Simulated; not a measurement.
TaGa₃ in space group I4/mmm (No. 139; Ta on 2a, Ga on 2b, Ga on 4d) at seven volumes, plane-wave PAW LDA, shape and atoms relaxed at each. One row is withheld.

```csv
V (Å³/atom),P (GPa)
13.615,17.79
14.063,10.82
14.512,4.93
14.961,0.00
15.410,?
15.859,-7.67
16.308,-10.62
```

**Question.** Fit the shown pressures and predict the withheld one.

**Answer.** P = (3/2)B₀(x^(7/2) − x^(5/2))[1 + (3/4)(B′ − 4)(x − 1)] with x = (V₀/V)^(2/3). Least squares on the six rows gives V₀ = 14.961 Å³/atom, B₀ = 151 GPa, B′ = 4.73. At V = 15.410, x = 0.9805 and P = -4.16 GPa. The run itself gave -4.15 GPa.

The workflow started from a Materials Project entry (that database holds measured and hypothetical structures alike); the Crystallography Open Database files this formula in space group No. 139, but the cells were not matched. Its standing as an ambient phase is unchecked. The cell was relaxed with LDA under the symmetry of its start; of distortions, only those at the zone centre were tested. No spin polarisation was allowed. Spin–orbit coupling is left out wherever it is not named.

Potentials: the later of the program's two PAW sets.
